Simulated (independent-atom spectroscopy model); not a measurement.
## Photoelectron survey of CaNi₂

Material: CaNi₂, density 5.782 g/cm³ (from a DFT-relaxed cell). Peak areas are calculated for a homogeneous solid (computed cross sections, dipole angular factors, TPP-2M paths, tabulated binding energies of the elements, no chemical shifts). The TPP-2M gap parameter is set to 0, which shortens the paths if the solid is an insulator. Listed are full shells bound by more than 14 eV, with kinetic energy above 150 eV and area above 1 % of the strongest (a doublet is listed only if both partners pass the cuts on binding and kinetic energy, and then whole if its stronger partner passes 1 %); Auger lines and the 2s levels of N, O and F are left out, and shallow levels are bands in real solids.

Input settings:

```yaml
task: "xps"
elements: ["Ca", "Ni"]
counts: [1, 2]
density: 5.782   # g/cm^3
photon_energy: 1253.6   # eV
source_analyser_angle: 60   # deg
valence_electrons: 22
tpp_gap_parameter: 0.0   # eV
```

Conditions: photon energy 1253.6 eV, 60° between source and analyser.

Peaks as binding energy (eV) (assignment, relative intensity): 25.4 (Ca 3p, 4.1), 44.3 (Ca 3s, 2.6), 66.2 (Ni 3p3/2, 21.8), 68.0 (Ni 3p1/2, 11.3), 110.8 (Ni 3s, 12.2), 346.2 (Ca 2p3/2, 21.8), 349.7 (Ca 2p1/2, 11.2), 438.4 (Ca 2s, 14.1), 852.7 (Ni 2p3/2, 100.0), 870.0 (Ni 2p1/2, 49.9), 1008.6 (Ni 2s, 23.8).
